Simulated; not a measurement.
Input:

MgO:
```cif
data_Mg4O4
_chemical_formula_sum 'Mg4 O4'
_space_group_name_H-M_alt 'Fm-3m'
_space_group_IT_number 225
_space_group_name_Hall '-F 4 2 3'
_cell_length_a 4.20431
_cell_length_b 4.20431
_cell_length_c 4.20431
_cell_angle_alpha 90.000
_cell_angle_beta 90.000
_cell_angle_gamma 90.000
loop_
_atom_site_label
_atom_site_type_symbol
_atom_site_symmetry_multiplicity
_atom_site_Wyckoff_symbol
_atom_site_fract_x
_atom_site_fract_y
_atom_site_fract_z
_atom_site_occupancy
Mg1 Mg 4 a 0.00000 0.00000 0.00000 1
O1 O 4 b 0.50000 0.50000 0.50000 1
```
(The calculation used a cell of 2 atoms; values per cell refer to that cell.)

This is the r²SCAN-relaxed structure.

**Question.** All from r²SCAN in a plane-wave PAW code, unless another level is named. Give the Bader charges.

**Answer.** Mg +1.74, O -1.74 e.

The r²SCAN relaxation started from a hypothetical orthorhombic cell of 8 atoms and ended in cubic rock salt. The volume moved by -16 % from the start of the relaxation.

Potentials: the later of the program's two PAW sets.
